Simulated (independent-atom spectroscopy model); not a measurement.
Neutron scattering length density of Ti₅Se₄

Material: Ti₅Se₄, density 5.61 g/cm³ (from a DFT-relaxed cell). Calculated from tabulated bound coherent scattering lengths (real part) and cross sections, with absorption scaled as 1/v; nuclear scattering only.

Wavelength 4 Å.

```
Scattering length density                                : 0.914 × 10⁻⁶ Å⁻²
Critical q                                               : 0.00678 Å⁻¹
Absorption coefficient                                   : 1.05 cm⁻¹
Incoherent coefficient                                   : 0.0951 cm⁻¹
N × coherent cross section (no crystal structure)        : 0.239 cm⁻¹
1/e length, absorption and incoherent                    : 8.77 mm
X-ray scattering length density at Cu Kα (rₑNΣf₁, Henke) : 41.8 × 10⁻⁶ Å⁻²
```
